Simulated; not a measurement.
A starting guess for HgO:

```
CELL_PARAMETERS angstrom
      3.21753     0.00000     0.00000
      0.00000     3.21753     0.00000
      0.00000     0.00000     5.66545
ATOMIC_POSITIONS crystal
  Hg 0.00000 0.50000 0.00000
  Hg 0.50000 0.00000 0.50000
  O  0.00000 0.00000 0.25000
  O  0.00000 0.00000 0.75000
```

Q: What pressure does the unnamed program at the PBE level (PAW) find here?

A: 29.0 GPa.

Q: Cell and atoms are relaxed under the start's symmetry. What changes?

A: The volume grows by 23.1 % and the energy changes by -246 meV/atom; space group P4_2/mmc. Structure at the end of this first relaxation, on a coarse k-mesh:
```
CELL_PARAMETERS angstrom
      3.46850     0.00000     0.00000
      0.00000     3.46850     0.00000
      0.00000     0.00000     6.00148
ATOMIC_POSITIONS crystal
  Hg 0.00000 0.50000 0.00000
  Hg 0.50000 0.00000 0.50000
  O  0.00000 0.00000 0.25000
  O  0.00000 0.00000 0.75000
```

The cell is a constructed one: a structure type filled with these elements; neither database checked (COD, Materials Project) lists it. COD files the formula under space group No. 44, 62, so this cell is another polymorph or a model. Whether it is the stable phase at ambient conditions was not checked. Symmetry was held in the PBE relaxation; its stability against distortions is not shown here. Scalar-relativistic: spin–orbit coupling is off unless named, which matters more the heavier the elements.

Potentials: the later of the program's two PAW sets.
